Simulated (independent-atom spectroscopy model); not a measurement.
Microprobe k-ratios of VClO

Material: VClO, density 3.447 g/cm³ (from a cell in the Crystallography Open Database). Simulated microprobe data: single-scattering Monte Carlo (8000 tracks, Dirac elastic cross sections, Joy-Luo stopping), k-ratios against notional pure-element standards, absorption on the way out, no fluorescence or Coster-Kronig feeding. H to Be give no line. Absorption of lines under 1 keV comes from tables that are poor there, so their k-ratios are uncertain by tens of per cent; lines near an edge of the matrix are ill-defined too.

Beam 20 keV at normal incidence, take-off angle 40°.

```tsv
line	mass share (%)	k-ratio	k / mass fraction	escaping fraction	mean depth (nm)
V Kα	49.7	0.448	0.90	0.93	760
Cl Kα	34.6	0.325	0.94	0.84	850
O Kα	15.6	0.0207	0.13	0.06	950
```

Run: 1.1 s of CPU time on 1 thread of Intel(R) Xeon(R) Processor @ 2.60GHz (shared host), peak memory 0.87 GiB. The time includes the standards where they had not yet been cached.
